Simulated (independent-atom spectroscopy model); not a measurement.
Calculated core-loss signals from Born partial cross sections, each subshell integrated from its own tabulated edge; fine structure, white lines and giant resonances are missing. Listed are K, p, d and f edges from 35 to 3200 eV; where a pair is split by more than 0.35 of the window only the lower edge is given, and overlap of windows is ignored. Conditions: 300 keV beam, collection semi-angle 50 mrad, window 200 eV.

**Question.** Every element of the compound shows at least one peak. Which elements are present, and in what ratio?

```csv
edge (eV),relative intensity
188,100.0
399,8.7
```

In this model the signal per atom, relative to the largest, is 0.962 for the peak at 188, 1.00 for the peak at 399.

**Answer.** ScB₁₂. Assignments: 188 B K, 399 Sc L2,3. Intensity over signal per atom gives B 100.0/0.962 ≈ 100, Sc 8.7/1.00 ≈ 8.7, in the ratio 12 : 1.
